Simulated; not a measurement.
A: PbTe (NiAs type), a = b = 4.4674 Å, c = 7.8549 Å, α = β = 90.00°, γ = 120.00°
B: CoAs (space group Pnma), a = 5.2375 Å, b = 3.4276 Å, c = 5.7247 Å, α = 90.00°, β = 90.00°, γ = 90.00°
C: HfO$_{2}$ (space group Pnma), a = 5.5268 Å, b = 3.2938 Å, c = 6.4531 Å, α = 90.00°, β = 90.00°, γ = 90.00°
D: Ti5Si3 (space group P6_3/mcm), a = 7.4035 Å, b = 7.4035 Å, c = 5.0689 Å, α = 90.00°, β = 90.00°, γ = 120.00°
E: hypothetical Ga$_{2}$O$_{3}$ (space group P-3m1), a = b = 2.9931 Å, c = 6.9742 Å, α = β = 90.00°, γ = 120.00°

Scan: energy against volume (even scaling of the relaxed cell, symmetry kept). One method and one kind of scan serve all of them; meshes and ranges differ. All were relaxed with their symmetry unable to fall. At this level the bands of PbTe touch or barely overlap. CoAs is run without spin polarisation. Ga2O3 was placed on the given prototype; in this space group it isn't among the measured cells at hand, so it is a hypothetical phase, unless it forms under other conditions; the measured ambient cells at hand have space group No. 12 or 33 or 167. HfO2 is run without spin polarisation. Spin-orbit coupling is left out. The relaxation of PbTe began in Pnma and ended in this group. This structure of HfO2 comes from the Materials Project and wasn't matched to a measured cell, so whether it has been observed is unchecked; the measured ambient cells at hand have space group No. 14 or 225. This structure of PbTe comes from the Materials Project and wasn't matched to a measured cell, so whether it has been observed is unchecked; the measured ambient cells at hand have space group No. 225. Ti5Si3 is run without spin polarisation.

Put the candidates in order of bulk modulus at fixed cell shape (fitted), highest first, for PBEsol (plane waves to 420 eV, PAW, scalar-relativistic).

C (255 GPa), B (180 GPa), D (150 GPa), E (115 GPa), A (43.6 GPa)

(A scan under strain: stresses follow from slopes of the energy per volume, elastic moduli from its curvatures.)
